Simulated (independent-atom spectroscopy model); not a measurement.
Calculated thin-foil intensities (RBEB ionisation, xraylib yields and rates) for an ideal detector. Only a fixed set of main lines is modelled (Kα, Kβ; from Sc Lℓ, Lη, Lα, Lβ1-4,6,15, Lγ1-3; from Gd Mα and Mβ, which are rough), and Siegbahn partners within 80 eV are merged at their weighted mean. Lines under 0.5 % are left out. Conditions: 200 keV beam, spectrum up to 40 keV.

Q: Which composition gives this spectrum?

| energy (keV) | relative intensity |
| --- | --- |
| 0.743 | 1.1 |
| 0.851 | 14.4 |
| 0.868 | 4.0 |
| 0.940 | 0.77 |
| 1.792 | 3.9 |
| 1.876 | 1.4 |
| 2.042 | 100.0 |
| 2.124 | 41.3 |
| 2.171 | 0.63 |
| 2.196 | 6.6 |
| 2.219 | 1.2 |
| 2.304 | 0.51 |
| 2.503 | 0.96 |
| 3.335 | 1.1 |
| 3.768 | 29.0 |
| 4.029 | 13.1 |
| 4.101 | 5.4 |
| 4.302 | 3.9 |
| 4.572 | 1.8 |
| 4.829 | 1.1 |
| 7.472 | 15.4 |
| 8.265 | 2.1 |
| 15.691 | 17.6 |
| 15.775 | 33.7 |
| 17.662 | 8.4 |
| 17.969 | 1.2 |
| 27.202 | 2.7 |
| 27.472 | 5.1 |
| 30.978 | 1.5 |

In this model the signal per atom, relative to the largest, is 0.923 for the peak at 7.472, 1.00 for the peak at 2.042, 0.870 for the peak at 3.768.

A. Zr₁₂Ni₃Te₂
B. Zr₁₂Ni₂Te
C. Zr₆NiTe₂
D. Zr₁₂Ni₂Te₃

A: C. Assignments: 0.743 Ni Lℓ, 0.851 Ni Lα1,2, 0.868 Ni Lβ1, 0.940 Ni Lβ3,4, 1.792 Zr Lℓ, 1.876 Zr Lη, 2.042 Zr Lα1,2, 2.124 Zr Lβ1, 2.171 Zr Lβ6, 2.196 Zr Lβ3,4, 2.219 Zr Lβ2,15, 2.304 Zr Lγ1, 2.503 Zr Lγ2,3, 3.335 Te Lℓ, 3.768 Te Lα1,2, 4.029 Te Lβ1, 4.101 Te Lβ3,4, 4.302 Te Lβ2,15, 4.572 Te Lγ1, 4.829 Te Lγ2,3, 7.472 Ni Kα1,2, 8.265 Ni Kβ1,3, 15.691 Zr Kα2, 15.775 Zr Kα1, 17.662 Zr Kβ1,3, 17.969 Zr Kβ2, 27.202 Te Kα2, 27.472 Te Kα1, 30.978 Te Kβ1,3. Intensity over signal per atom gives Ni 15.4/0.923 ≈ 17, Zr 100.0/1.00 ≈ 100, Te 29.0/0.870 ≈ 33, in the ratio 1 : 6 : 2.
